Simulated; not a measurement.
## Computed properties of ZrPbO3

ZrPbO3 (cubic perovskite, space group No. 221), a = b = c = 4.1863 Å, α = β = γ = 90.00°.

Space group Pm-3m (No. 221), cubic perovskite; conventional cell a = 4.1863 Å, b = 4.1863 Å, c = 4.1863 Å, α = 90.00°, β = 90.00°, γ = 90.00°.

Method: DFT-PBE with PAW potentials. The cell and atoms are relaxed at this level. Other levels are named where they apply.

### Cell and energy

```yaml
volume_per_atom: 14.67 Å³
density: 7.84 g/cm³
Formation energy from the elements (no fitted shifts): -2.40 eV/atom
```

### Electronic structure

```yaml
band_gap: 2.33 eV (indirect)
valence_band_maximum: at M
conduction_band_minimum: at X (3 equivalent valleys)
smallest_direct_gap_on_the_standard_path: 2.44 eV
electron_effective_mass: 0.20, 0.35, 0.35 mₑ (principal values)
```

### Mechanics

```yaml
Bulk modulus (Birch–Murnaghan fit): 1560 kbar
Pressure derivative B′: 4.4
```

The cell is a constructed one: a structure type filled with these elements; the Crystallography Open Database copy checked does not list it. COD files the formula under space group No. 38, 55. Whether it is the stable phase at ambient conditions was not checked. The PBE relaxation kept the symmetry of its start; whether a distortion lowers the energy is not shown. The run is not spin-polarised. The references are the lowest solids computed at this level, not always the standard phases (solids in place of the gases). Scalar-relativistic: spin–orbit coupling is off unless named, which matters more the heavier the elements.

Potentials: the later of the program's two PAW sets.
